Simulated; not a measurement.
## From formation energies to a reaction energy: Sb3Pt

Method: DFT PBE, scalar-relativistic, plane waves, PAW. Settings: cutoff 420 eV, Γ-centred meshes spaced at most about 0.3 Å⁻¹, and about 0.25 Å⁻¹ or finer for metals (2π included), Gaussian smearing. No spin polarisation.

Formation energies are uncorrected and refer to the elements' standard structures at the same level.

All energies are static (0 K, no zero-point motion). These runs have no spin–orbit coupling, which can matter for Pt and Sb.

A trial structure of Sb3Pt (reached from: LaMg3 type (Fm-3m); relaxed: space group Fm-3m (No. 225), a = 7.206 Å) has a formation energy of 0.238 eV/atom. At its composition the lowest mixture among the elements and 5 reference phases computed alike (others may be missing) consists of these:

| phase | source | ΔE_f (eV/atom) |
| --- | --- | --- |
| Sb (solid) | element | -0.002 |
| Sb2Pt (Pa-3) | Materials Project | -0.466 |

The lowest database cell of Sb (-0.002) lies slightly below the reference, hence the non-zero entry.

Problem. Write the balanced decomposition and find its energy per atom, per formula unit and per mole of formula units.

Solution. Balancing Sb and Pt gives Sb3Pt → Sb + Sb2Pt. The left side holds 4 atoms, and the products take 1/4 (Sb) and 3/4 (Sb2Pt) of them. The mixture therefore lies at 1/4 × (-0.002) + 3/4 × (-0.466) = -0.350 eV/atom. The reaction energy is -0.350 − (0.238) = -0.588 eV/atom. Times 4 atoms that is -2.352 eV per Sb3Pt, and times 96.485 it is -227 kJ per mole of Sb3Pt. Decomposition is downhill, so the trial structure is unstable against this mixture.
